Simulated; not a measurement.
Input file for the program:

Input:
```yaml
crystal:
  lattice:
    - [-2.7498881762, 2.7498881762, 5.4223787819]
    - [2.7498881762, -2.7498881762, 5.4223787819]
    - [2.7498881762, 2.7498881762, -5.4223787819]
  atoms:
    - { symbol: Zn, position: [0.75, 0.25, 0.5] }
    - { symbol: Zn, position: [0.0, 0.0, 0.0] }
    - { symbol: Ge, position: [0.25, 0.75, 0.5] }
    - { symbol: Ge, position: [0.5, 0.5, 0.0] }
    - { symbol: P, position: [0.1283679593, 0.625, 0.0033679593] }
    - { symbol: P, position: [0.375, 0.3783679593, 0.5033679593] }
    - { symbol: P, position: [0.6216320407, 0.125, 0.9966320407] }
    - { symbol: P, position: [0.875, 0.8716320407, 0.4966320407] }
kpoints:
  mp_grid: { grid: [7, 7, 7] }
  band_path:
    path:
      - [[0.0, 0.0, 0.0], [0.0, 0.0, 0.5], [0.25, 0.25, 0.25], [0.0, 0.5, 0.0], [0.0, 0.0, 0.0], [0.5, 0.5, -0.5], [0.31429695, 0.68570305, -0.31429695]]  # Γ-X-P-N-Γ-M-S
      - [[-0.31429695, 0.31429695, 0.31429695], [0.0, 0.0, 0.0]]  # S_0-Γ
      - [[0.0, 0.0, 0.5], [-0.1285938999, 0.1285938999, 0.5]]  # X-R
      - [[0.5, 0.5, -0.1285938999], [0.5, 0.5, -0.5]]  # G-M
      - [VBM, CBM]
    npoints: 12
basis: { xc_grid: 2 }
hamiltonian:
  xc: pbe
  pseudopotentials: { kind: paw }
scf:
  n_extra_bands: 16
  convergence: { dr2_threshold: 0.0000000001 }
  occupations: { method: fixed }
checkpoint: { write: static.run }
output:
  forces: true
  stress: true
  eigenvalues: true
  cutoff_correction: 700 eV
  dos:
    e_range: [-15.0, 12.0]
    de: 0.05
    nscf_kmesh: { grid: [11, 11, 11] }
    projected: { site_lists: { cell: [Ge, P, Zn] } }
```

Output (shortened):

```
Pseudopotential: Zn, paw, valence charge 12
Pseudopotential: Ge, paw, valence charge 14
Pseudopotential: P, paw, valence charge 5
Functional definition: PBE
Crystal: 8 atoms, lattice volume = 164.014 Å³
Basis set: ecut = 420 eV, 3203 PW (Γ), exchange–correlation on 90×90×90 points (8 copies of the dense FFT grid, shifted against one another)
Bands: 52, of which v1, the nominal top of the filled ones, is band 36 counted from 1 (35 counted from 0)
Symmetry: 8 space group operations
Space group: I-42d (ITA 122), of the structure as read, at distance tolerance 5.5e-5 Å
k-points: 40 of 343 (time reversal used)
SCF iter   1: F=—  HF=-18252.598723 eV  |F-HF|=—  |Δ(HF+E_count)|=         —  Δρ=6.83e-4  dr2=5.25e-4  ethr=1.77e-3  ⟨swp⟩=5.1  Hψ=7691  notcnv=0  defer=504
preconditioner: auto → Resta (q_TF=auto, 2.378 Å⁻¹)
SCF iter   2: F=—  HF=-18252.595787 eV  |F-HF|=—  |Δ(HF+E_count)|=   2.94e-3  Δρ=3.90e-4  dr2=1.46e-4  ethr=7.29e-7  ⟨swp⟩=3.0  Hψ=4302  notcnv=0  defer=560
SCF iter   3: F=—  HF=-18252.595879 eV  |F-HF|=—  |Δ(HF+E_count)|=   9.18e-5  Δρ=1.60e-4  dr2=2.76e-5  ethr=2.03e-7  ⟨swp⟩=2.0  Hψ=3143  notcnv=0  defer=558
SCF iter   4: F=—  HF=-18252.595894 eV  |F-HF|=—  |Δ(HF+E_count)|=   1.51e-5  Δρ=8.30e-5  dr2=5.92e-6  ethr=3.83e-8  ⟨swp⟩=2.0  Hψ=3143  notcnv=0  defer=543
SCF iter   5: F=—  HF=-18252.595912 eV  |F-HF|=—  |Δ(HF+E_count)|=   1.75e-5  Δρ=2.33e-5  dr2=1.48e-6  ethr=8.23e-9  ⟨swp⟩=2.0  Hψ=2590  notcnv=0  defer=540
SCF iter   6: F=—  HF=-18252.595912 eV  |F-HF|=—  |Δ(HF+E_count)|=   3.53e-7  Δρ=1.96e-5  dr2=5.40e-7  ethr=2.06e-9  ⟨swp⟩=2.0  Hψ=2535  notcnv=0  defer=540
SCF iter   7: F=—  HF=-18252.595912 eV  |F-HF|=—  |Δ(HF+E_count)|=   3.40e-7  Δρ=2.41e-6  dr2=1.08e-8  ethr=7.49e-10  ⟨swp⟩=2.0  Hψ=2743  notcnv=0  defer=540
SCF iter   8: F=—  HF=-18252.595912 eV  |F-HF|=—  |Δ(HF+E_count)|=   1.42e-8  Δρ=9.09e-7  dr2=9.10e-10  ethr=1.50e-11  ⟨swp⟩=2.2  Hψ=2756  notcnv=0  defer=540
SCF iter   9: F=-18252.595912 eV  HF=-18252.595912 eV  |F-HF|=3.64e-11  |Δ(HF+E_count)|=   1.22e-9  Δρ=1.74e-7  dr2=6.07e-11  ethr=1.00e-12  ⟨swp⟩=15.3  Hψ=15122  notcnv=0
SCF 1 converged in 9 iterations: F = -18252.595912 eV  dr2 = 6.07e-11
NSCF: frozen V_eff on 30 k-points
NSCF: frozen V_eff on 30 k-points
NSCF: frozen V_eff on 30 k-points
NSCF: frozen V_eff on 30 k-points
NSCF: frozen V_eff on 1 k-points
NSCF: frozen V_eff on 16 k-points
NSCF: frozen V_eff on 28 k-points
NSCF: frozen V_eff on 17 k-points
NSCF: frozen V_eff on 11 k-points
NSCF: frozen V_eff on 18 k-points
NSCF: frozen V_eff on 9 k-points
NSCF: frozen V_eff on 6 k-points
NSCF: frozen V_eff on 6 k-points
NSCF: frozen V_eff on 125 k-points
NSCF: frozen V_eff on 126 k-points
SCF converged after 9 iterations
Free energy (F): -18252.595912 eV
Harris-Foulkes:  -18252.595912 eV  (|F-HF|=3.64e-11)
Internal energy: -18252.595912 eV  (E = F + TS)
E sigma→0 (E₀):  -18252.595912 eV
Estimated correction to a cutoff of 700 eV: -0.009525 eV
Fermi energy:    7.043217 eV
--- Per-component energies (eV) ---
  E_band       = -295.393843
  E_kinetic    = 762.934969
  E_local      = -9329.328090  (includes V_loc(G=0)·N_el)
  E_nonlocal   = 2195.797487
  E_hartree    = 3996.563534
  E_xc         = -671.303096
  E_vxc        = -475.900543  (∫ρ·V_xc dr)
  E_paw        = -9968.457342  (= ΣΔE_a)
  E_vpaw       = -1442.024919  (= ΣTr[D̂ρ^β])
  E_aug_tail   = -0.000068  (compensation charges beyond the density's cutoff)
  E_ewald      = -5238.803306
  E_smearing   =  0.000000  (= −TS)
  E_closure    = 0.000000  (closes the sum)
  Σ components = -18252.595912   (vs F -18252.595912, Δ=0.00e0)
  [band-id]    e_kinetic+e_local+e_nonlocal+2·e_hartree+e_vxc+e_vpaw+e_augmentation_tail = -295.394096   (vs E_band -295.393843, Δ=-2.53e-4)
--- Forces (eV/Å), atoms counted from 1 ---
  atom   1  Zn     0.00000000     0.00000000     0.00000000
  atom   2  Zn     0.00000000     0.00000000     0.00000000
  atom   3  Ge     0.00000000     0.00000000     0.00000000
  atom   4  Ge     0.00000000     0.00000000     0.00000000
  atom   5  P      0.00000000     0.00014688     0.00000000
  atom   6  P      0.00014688     0.00000000     0.00000000
  atom   7  P      0.00000000    -0.00014688     0.00000000
  atom   8  P     -0.00014688     0.00000000     0.00000000
  max |Σ_I F_I| component: 9.02e-17 eV/Å
--- Stress (GPa, compression-positive) ---
        0.003810       0.000000       0.000000
        0.000000       0.003810       0.000000
        0.000000       0.000000       0.001336
  P = ⅓ Tr σ = 0.0030 GPa (0.030 kbar)
--- Band table (eV; the first three rows and the last of 40) ---
  k-point 0: bands = ["-17.7726", "-17.7708", "-17.7708", "-17.7673", "-17.7615", "-17.7615", "-17.7441", "-17.7411", "-17.7382", "-17.7355", "-5.9711", "-3.0535", "-3.0480", "-3.0480", "-2.1444", "0.1153", "0.2017", "0.2339", "0.2339", "0.2924", "0.3829", …
  k-point 1: bands = ["-17.7726", "-17.7708", "-17.7703", "-17.7672", "-17.7619", "-17.7619", "-17.7439", "-17.7411", "-17.7381", "-17.7356", "-5.8368", "-3.4082", "-3.2055", "-3.0597", "-1.8124", "-0.0712", "0.2046", "0.2325", "0.3091", "0.3394", "0.3405", …
  k-point 2: bands = ["-17.7724", "-17.7709", "-17.7689", "-17.7670", "-17.7631", "-17.7631", "-17.7432", "-17.7414", "-17.7376", "-17.7359", "-5.4628", "-3.9508", "-3.4771", "-3.1566", "-1.2906", "-0.2505", "0.2133", "0.2282", "0.3142", "0.3327", "0.3444", …
  k-point 39: bands = ["-17.7725", "-17.7721", "-17.7699", "-17.7697", "-17.7604", "-17.7599", "-17.7434", "-17.7432", "-17.7362", "-17.7360", "-5.0212", "-4.9788", "-3.2799", "-3.0791", "-0.6730", "-0.5611", "0.2362", "0.2486", "0.2712", "0.2958", "0.3689", …
```

Cost: roughly 4 core-minutes on shared cores.

The cell was relaxed with PBE under the symmetry of its start. Scalar-relativistic: spin–orbit coupling is off unless named, which matters more the heavier the elements.

Potentials: the later of the program's two PAW sets.

The program is a plane-wave DFT code.
